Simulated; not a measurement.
Rh (fcc (Cu type), space group No. 225) at seven volumes, DFT-LDA with PAW potentials, scaled uniformly. One row is withheld.

```tsv
V (Å³/atom)	P (GPa)
12.037	38.00
12.434	22.99
12.830	?
13.227	0.00
13.624	-8.72
14.021	-15.96
14.418	-21.98
```

Question: Fit the shown pressures and predict the withheld one.

Answer: Third-order Birch–Murnaghan: P = (3/2)B₀(x^(7/2) − x^(5/2))[1 + (3/4)(B′ − 4)(x − 1)] with x = (V₀/V)^(2/3). Least squares on the six rows gives V₀ = 13.227 Å³/atom, B₀ = 317.3 GPa, B′ = 5.07. At V = 12.830, x = 1.0205 and P = 10.45 GPa. The run itself gave 10.46 GPa.

Space group Fm-3m (fcc (Cu type)). Symmetry was held in the LDA relaxation. No spin polarisation was allowed.

Potentials: the earlier of the program's two PAW sets. The files were generated under PBE; for other functionals the program regenerates the frozen cores, and for LDA and PBEsol the local potential too.
